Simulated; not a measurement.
C in space group Fd-3m (No. 227; C on 32e), PBEsol (plane waves, PAW): ε∞ = 4.34, cell volume 105.03 Å³. Infrared-active transverse modes:

| ω_TO (cm⁻¹) | oscillator strength S_xx (e²/amu) |
|---|---|
| 1097.5 | 0.02941 |

Compute the static dielectric constant.

Each mode adds (4.921e7/V) S/ω²: 0.01. So ε0 = 4.35.

What LO frequency does the Lyddane–Sachs–Teller relation give?

ω_LO = ω_TO √(ε0/ε∞) = 1099 cm⁻¹.

The start of the workflow was typed in or built on a structure type. Its sites differ from those of the usual phase in this space group: another stacking or structure type. Symmetry was held in the PBEsol relaxation; phonons on a q-mesh show no instability.

Potentials: the earlier of the program's two PAW sets. The files were generated under PBE; for other functionals the program regenerates the frozen cores, and for LDA and PBEsol the local potential too.
